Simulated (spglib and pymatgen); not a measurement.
ZrFeF6 in R-3

Space group R-3, hexagonal axes (No. 148); a = 5.6317 Å, b = 5.6317 Å, c = 13.7448 Å, α = 90.00°, β = 90.00°, γ = 120.00°

| atom | site | symmetry | x | y | z |
|---|---|---|---|---|---|
| Zr | 3b | -3. | 0.0000 | 0.0000 | 0.5000 |
| Fe | 3a | -3. | 0.0000 | 0.0000 | 0.0000 |
| F | 18f | 1 | 0.0952 | 0.3396 | 0.0823 |

Q: Generate every atomic position in the conventional cell.

A: 24 atoms, in fractional coordinates:

```json
[
 {"atom": "Zr", "x": "0.0000", "y": "0.0000", "z": "0.5000"},
 {"atom": "Zr", "x": "0.3333", "y": "0.6667", "z": "0.1667"},
 {"atom": "Zr", "x": "0.6667", "y": "0.3333", "z": "0.8333"},
 {"atom": "Fe", "x": "0.0000", "y": "0.0000", "z": "0.0000"},
 {"atom": "Fe", "x": "0.3333", "y": "0.6667", "z": "0.6667"},
 {"atom": "Fe", "x": "0.6667", "y": "0.3333", "z": "0.3333"},
 {"atom": "F", "x": "0.0063", "y": "0.5777", "z": "0.2510"},
 {"atom": "F", "x": "0.0889", "y": "0.7619", "z": "0.5844"},
 {"atom": "F", "x": "0.0952", "y": "0.3396", "z": "0.0823"},
 {"atom": "F", "x": "0.2381", "y": "0.3271", "z": "0.5844"},
 {"atom": "F", "x": "0.2444", "y": "0.9048", "z": "0.0823"},
 {"atom": "F", "x": "0.3271", "y": "0.0889", "z": "0.4156"},
 {"atom": "F", "x": "0.3396", "y": "0.2444", "z": "0.9177"},
 {"atom": "F", "x": "0.4223", "y": "0.4285", "z": "0.2510"},
 {"atom": "F", "x": "0.4285", "y": "0.0063", "z": "0.7490"},
 {"atom": "F", "x": "0.5715", "y": "0.9937", "z": "0.2510"},
 {"atom": "F", "x": "0.5777", "y": "0.5715", "z": "0.7490"},
 {"atom": "F", "x": "0.6604", "y": "0.7556", "z": "0.0823"},
 {"atom": "F", "x": "0.6729", "y": "0.9111", "z": "0.5844"},
 {"atom": "F", "x": "0.7556", "y": "0.0952", "z": "0.9177"},
 {"atom": "F", "x": "0.7619", "y": "0.6729", "z": "0.4156"},
 {"atom": "F", "x": "0.9048", "y": "0.6604", "z": "0.9177"},
 {"atom": "F", "x": "0.9111", "y": "0.2381", "z": "0.4156"},
 {"atom": "F", "x": "0.9937", "y": "0.4223", "z": "0.7490"}
]
```

Coordinates from mp-562418 of the Materials Project (computed, not measured). (spglib and pymatgen; tolerance 0.01 Å.)
